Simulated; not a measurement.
The cell whose phonons are given is a generated cell of TiPd: the first start was made by placing the elements on the sites of a structure type, and the end was not matched to a known phase here, so it may be hypothetical.

Phonons of a relaxed structure of TiPd by density-functional perturbation theory (low response-accuracy setting, no LO–TO term) at Γ and zone-boundary points with q components 0 or ½ of the primitive reciprocal vectors. Method: PBE (plane waves to 420 eV, PAW, scalar-relativistic). Γ-centred k-mesh 18×18×18, Fermi–Dirac smearing 0.05 eV. The values are rounded to 5 cm⁻¹; in metals and narrow-gap cells they move by 10 % and more with mesh and smearing.

```
TiPd
1.0
   -1.94207     1.94207     4.15643
    1.94207    -1.94207     4.15643
    1.94207     1.94207    -4.15643
Ti Pd
2 2
Direct
  0.75000   0.25000   0.50000
  0.00000   0.00000   0.00000
  0.50000   0.50000   0.00000
  0.25000   0.75000   0.50000
```

Space group I4₁/amd (No. 141).

```csv
q,wavenumbers (cm⁻¹; i marks imaginary)
Γ,"0 (×3), 130, 135 (×2), 160, 170 (×2), 190 (×2), 265"
"N (½, 0, 0)","85, 95, 120 (×2), 130 (×2), 150, 160, 165, 195, 230, 245"
"X (½, ½, 0)","75 (×4), 105 (×2), 155 (×2), 180 (×2), 235 (×2)"
"M (½, ½, ½)","50 (×2), 120 (×2), 125 (×2), 130 (×2), 200 (×2), 225 (×2)"
```

No instability shows at these points (nothing beyond 15i cm⁻¹, the threshold used here). Other wavevectors were not sampled, so this does not prove stability.

No spin polarisation in the result.
